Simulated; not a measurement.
### Question
Ε∞ from LDA minus that from PBEsol (% of the latter), each on its own relaxed cell (plane waves, PAW; no spin–orbit coupling, no Hubbard U), over 14 phases of the class «oxides of main-group metals» (Si and Zn counted among them): what sign and size do you expect?

### Answer
Mean -1 %, median -2 %, mean absolute 2 %; eight in ten lie between -3 and 1 %, and 36 % are above zero.

Some cases that may be named, with their rank among the 14 from the lowest: MgZn2O3, P-3m1 (Mg on 1a, Zn on 2d, O on 2d, O on 1b) -3 % (rank 3); MgZnO2, R-3m (Mg on 3a, Zn on 3b, O on 6c) -3 % (rank 4); MgO, rock salt -2 % (rank 7); SiO2, rutile -1 % (rank 9); SiO2, P4_12_12 (Si on 4a, O on 8b) 2 % (rank 14).

The phases are those computed here (of each formula those with measured values and the lowest at some level), not a balanced benchmark, and neither functional is the truth. Pairs that end in unlike spin orders or unlike minima (c/a over 6 % apart, 30 % for weakly bound crystals), magnets with 4f shells, solids of gases and phases set aside for tests are left out.

Not the usual ambient phase (quartz): SiO2, rutile; SiO2, P4_12_12 (cristobalite). Standing as an ambient phase not checked: MgZn2O3, P-3m1 (Mg on 1a, Zn on 2d, O on 2d, O on 1b); MgZnO2, R-3m (Mg on 3a, Zn on 3b, O on 6c). Perhaps ordered models of mixed-site phases: MgZn2O3, P-3m1 (Mg on 1a, Zn on 2d, O on 2d, O on 1b); MgZnO2, R-3m (Mg on 3a, Zn on 3b, O on 6c). All cells were relaxed under the symmetry of their starts (and spin orders); stability against distortions was not tested throughout.

Potentials: the later of the program's two PAW sets.

The program is a plane-wave DFT code.
